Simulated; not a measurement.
SnCH₃:
```
CELL_PARAMETERS angstrom
      4.63830     0.00000     0.00000
     -2.31915     4.01689     0.00000
      0.00000     0.00000    38.00000
ATOMIC_POSITIONS crystal
  Sn 0.33333 0.66667 0.48833
  Sn 0.66667 0.33333 0.51144
  C  0.33333 0.66667 0.43104
  H  0.58828 0.79414 0.42133
  H  0.20586 0.79414 0.42133
  H  0.20586 0.41172 0.42133
  C  0.66667 0.33333 0.56893
  H  0.92137 0.46068 0.57867
  H  0.53932 0.46068 0.57867
  H  0.53932 0.07863 0.57867
```
Free-standing layer in the xy plane with vacuum along z and no interaction between images.

Relaxed with r²SCAN+D4.

### Question
Tabulate the total density of states from the unnamed program at the r²SCAN+D4 level (PAW).

### Answer
States/eV per cell of 10 atoms, means over 0.25 eV bins, energy of the bin centre from the valence-band maximum.

| E (eV) | total |
|---|---|
| -7.85 | 0.94 |
| -7.60 | 0.39 |
| -7.35 | 0.07 |
| -7.10 | 0.35 |
| -6.85 | 1.70 |
| -6.60 | 1.58 |
| -6.35 | 2.73 |
| -6.10 | 10.77 |
| -5.85 | 18.97 |
| -5.60 | 1.25 |
| -5.35 | 1.04 |
| -5.10 | 1.30 |
| -4.85 | 0.32 |
| -4.60 | 0.00 |
| -4.35 | 0.00 |
| -4.10 | 0.00 |
| -3.85 | 0.00 |
| -3.60 | 0.00 |
| -3.35 | 0.00 |
| -3.10 | 0.14 |
| -2.85 | 4.49 |
| -2.60 | 4.99 |
| -2.35 | 5.50 |
| -2.10 | 1.22 |
| -1.85 | 1.16 |
| -1.60 | 1.28 |
| -1.35 | 1.71 |
| -1.10 | 1.16 |
| -0.85 | 0.83 |
| -0.60 | 0.65 |
| -0.35 | 0.52 |
| -0.10 | 0.34 |
| 0.15 | 0.00 |
| 0.40 | 0.00 |
| 0.65 | 0.00 |
| 0.90 | 0.04 |
| 1.15 | 0.09 |
| 1.40 | 0.13 |
| 1.65 | 0.51 |
| 1.90 | 1.66 |
| 2.15 | 1.32 |
| 2.40 | 1.03 |
| 2.65 | 1.47 |
| 2.90 | 1.69 |
| 3.15 | 1.73 |
| 3.40 | 2.43 |
| 3.65 | 3.54 |
| 3.90 | 2.98 |

Space group P3m1 (capped honeycomb (chair)-type). The layer was typed in or built on a layer type; whether it exists free-standing was not checked. The cell was relaxed with r²SCAN+D4 under the symmetry of its start; its stability against distortions is not shown here. Spin–orbit coupling is left out wherever it is not named.

Potentials: the later of the program's two PAW sets.
